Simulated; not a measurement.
With DFT-LDA with PAW potentials, PI2 in the triclinic phase (P-1; P on 2i, I on 2i, I on 2i) relaxes to a = 4.208 Å, b = 6.797 Å, c = 7.122 Å, α = 80.8°, β = 75.1°, γ = 81.5°. Its formation energy from the elements is -0.024 eV/atom, with no fitted shifts.

It is gapped at this level: 1.32 eV (indirect). The electron mass is 0.45, 0.90, 4.1 mₑ (principal values). The hole mass is 0.47, 1.3, 5.4 mₑ (principal values).

The workflow started from an entry of the Crystallography Open Database (COD, 120 K). Its standing as an ambient phase is unchecked. The LDA relaxation kept the symmetry of its start; whether a distortion lowers the energy is not shown. A crystal of weakly bound molecules computed without a dispersion correction: the cell and the soft elastic constants depend strongly on that. The references are the lowest solids computed at this level, not always the standard phases. Scalar-relativistic: spin–orbit coupling is off unless named, which matters more the heavier the elements.

Potentials: the later of the program's two PAW sets.
